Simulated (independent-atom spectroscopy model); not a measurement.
## Electron backscattering and penetration of HoTlSe₂

Material: HoTlSe₂, density 7.597 g/cm³ (from a DFT-relaxed cell). Monte Carlo simulation with 6000 electron tracks, free-atom Dirac elastic cross sections and the Joy-Luo stopping power; no straggling, secondaries or channelling.

Beam tilt 60° from the normal.

```
beam (keV)  backscatter coefficient  mean exit energy / beam energy  depth holding 99 % of tracks (nm)  median deposition depth (nm)  radius holding 90 % of exits (nm)
         2                     0.55                            0.74                                 42                           8.8                                 24
         5                     0.58                            0.78                                140                            33                                 82
        30                     0.62                            0.83                               2300                           580                               1300
```

Run: 0.89 s of CPU time on 1 thread of Intel(R) Xeon(R) Processor @ 2.60GHz (shared host), peak memory 0.87 GiB.
